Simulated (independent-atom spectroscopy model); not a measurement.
## Electron backscattering and penetration of VRu₃

Material: VRu₃, density 10.884 g/cm³ (from a DFT-relaxed cell). Monte Carlo simulation with 6000 electron tracks, free-atom Dirac elastic cross sections and the Joy-Luo stopping power; no straggling, secondaries or channelling.

Beam tilt 60° from the normal.

| beam (keV) | backscatter coefficient | mean exit energy / beam energy | depth holding 99 % of tracks (nm) | median deposition depth (nm) | radius holding 90 % of exits (nm) |
| --- | --- | --- | --- | --- | --- |
| 7 | 0.54 | 0.78 | 140 | 36 | 87 |
| 30 | 0.57 | 0.81 | 1500 | 410 | 880 |
| 50 | 0.55 | 0.81 | 3600 | 970 | 2100 |

Run: 2.0 s of CPU time on 1 thread of Intel(R) Xeon(R) Processor @ 2.60GHz (shared host), peak memory 0.87 GiB.
